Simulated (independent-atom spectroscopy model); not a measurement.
X-ray reflectivity of Nb / Si

Model calculation of the specular X-ray reflectivity by Parratt recursion with Névot-Croce roughness and Henke factors; no beam divergence or background; θ is the grazing angle of incidence, not 2θ. Photon energy 8047.8 eV; layers from the top.

```csv
layer,density (g/cm³),thickness (nm),roughness of its top (nm)
Nb,7.83,4.53,0.41
Si,2.33,substrate,0.45
```

```
θ (°)  log₁₀ R
  0.1    -0.02
 0.15    -0.03
  0.2    -0.05
 0.25    -0.24
  0.3    -0.41
 0.35    -0.57
  0.4    -0.73
 0.45    -0.88
  0.5    -1.04
 0.55    -1.21
  0.6    -1.39
 0.65    -1.58
  0.7    -1.78
 0.75    -2.00
  0.8    -2.24
 0.85    -2.52
  0.9    -2.83
 0.95    -3.21
    1    -3.64
 1.05    -3.93
  1.1    -3.83
 1.15    -3.62
  1.2    -3.48
 1.25    -3.39
  1.3    -3.34
 1.35    -3.33
  1.4    -3.35
 1.45    -3.40
  1.5    -3.46
 1.55    -3.55
  1.6    -3.66
 1.65    -3.80
  1.7    -3.95
 1.75    -4.14
  1.8    -4.36
 1.85    -4.63
  1.9    -4.93
 1.95    -5.24
    2    -5.38
 2.05    -5.28
  2.1    -5.12
 2.15    -4.99
  2.2    -4.90
 2.25    -4.85
  2.3    -4.83
 2.35    -4.84
  2.4    -4.88
 2.45    -4.93
  2.5    -5.01
 2.55    -5.11
```

The reflectivity stays below one half from 0.3° on. Away from its ends the grid shows 2 minima deeper than 0.02 in log₁₀ R, and log₁₀ R is -5.1 at 2.55°.
